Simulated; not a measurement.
Ge3H:
```
CELL_PARAMETERS angstrom
      4.06853     0.00000     0.00000
     -2.03426     3.52345     0.00000
      0.00000     0.00000    47.00000
ATOMIC_POSITIONS crystal
  Ge 0.00000 0.00000 0.42165
  Ge 0.33333 0.66667 0.43842
  Ge 0.33333 0.66667 0.49116
  Ge 0.66667 0.33333 0.50884
  Ge 0.66667 0.33333 0.56158
  Ge 0.00000 0.00000 0.57835
  H  0.00000 0.00000 0.38849
  H  0.00000 0.00000 0.61151
```
The layer is periodic in x and y and isolated along z.

Relaxed with PBE.

### Question
All from plane-wave PAW PBE, unless another level is named. Give the ionisation potential (Kohn–Sham).

### Answer
4.50 eV.

### Question
Give the electron affinity (Kohn–Sham).

### Answer
4.15 eV.

### Question
Next, the hole effective mass with spin–orbit coupling, in the valley at Γ?

### Answer
0.047 mₑ.

### Question
Give the gap with spin–orbit coupling.

### Answer
0.26 eV.

### Question
And the electron effective mass with spin–orbit coupling, in the valley at Γ?

### Answer
0.053 mₑ.

Space group P-3m1 (diamond (111) sheet of 3 bilayers). The layer was typed in or built on a layer type; whether it exists free-standing was not checked. Symmetry was held in the PBE relaxation; its stability against distortions is not shown here. Spin–orbit coupling is left out wherever it is not named.

Potentials: the earlier of the program's two PAW sets.
